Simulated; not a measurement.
SiO2 in space group Pbcn (No. 60; Si on 4c, O on 8d) at seven volumes, plane-wave PAW r²SCAN, shape and atoms relaxed at each. One row is withheld.

| V (Å³/atom) | P (GPa) | gap on the k-mesh (eV) |
|---|---|---|
| 6.963 | 37.67 | 8.52 |
| 7.193 | 23.13 | 7.89 |
| 7.422 | 10.66 | 7.31 |
| 7.652 | 0.00 | 6.75 |
| 7.881 | ? | ? |
| 8.111 | -16.86 | 5.74 |
| 8.340 | -23.38 | 5.27 |

**Question.** Fit the shown pressures and predict the withheld one.

**Answer.** P = (3/2)B₀(x^(7/2) − x^(5/2))[1 + (3/4)(B′ − 4)(x − 1)] with x = (V₀/V)^(2/3). Least squares on the six rows gives V₀ = 7.652 Å³/atom, B₀ = 327 GPa, B′ = 4.25. At V = 7.881, x = 0.9805 and P = -9.06 GPa. The run itself gave -9.11 GPa.

**Question.** Do the same for the gap.

**Answer.** A parabola in y = ln(V/V₀) gives E_g = 6.75 + (-17.9)y + (8)y² eV; at y = 0.0295 that is 6.23 eV. The run gave 6.23 eV.

This is seifertite, the known high-pressure form of silica with the α-PbO₂ structure. It is not the phase usual at ambient conditions (quartz, space group No. 152 or 154). The r²SCAN relaxation kept the symmetry of its start; of distortions, only those at the zone centre were tested.

Potentials: the later of the program's two PAW sets.
